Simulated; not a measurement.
Ca:
```yaml
crystal:
  lattice:
    - [3.35761, 0.00000, 0.00000]
    - [0.00000, 3.35761, 0.00000]
    - [0.00000, 0.00000, 3.35761]
  atoms:
    - { symbol: Ca, position: [0.00000, 0.00000, 0.00000] }
```

A property workflow with LDA (plane waves, PAW), all on one shared machine, so costs are rough. They are CPU times relative to one bare SCF run on the 12×12×12 mesh, and much of their spread comes from the meshes listed.

| step | k-mesh, cutoff | relative cost |
|---|---|---|
| first relaxation (coarse mesh) | 10×10×10, 420 eV | 5 |
| final relaxation | 12×12×12, 420 eV | ___ |
| SCF, bands and DOS | 12×12×12 (DOS 18×18×18), 420 eV | ___ |
| elastic tensor (finite strains) | 25×25×25, 420 eV | 60 |
| phonon dispersion (DFPT) | 16×16×16 (q 4×4×4), 420 eV | ___ |
| six volumes for the equation of state | 12×12×12, 420 eV | 6 |

Question: Estimate the withheld costs.

Answer: 
- SCF, bands and DOS, relative cost: 4
- phonon dispersion (DFPT), relative cost: 200
- final relaxation, relative cost: 4

Space group Pm-3m (simple cubic). This is a known high-pressure phase of the composition, computed here at zero pressure and temperature. The cell was relaxed with LDA under the symmetry of its start. At this level the phase is mechanically unstable. As this level gives no gap, shear constants depend on the k-mesh and smearing (Fermi–Dirac, 0.1 eV here).

Potentials: the later of the program's two PAW sets.
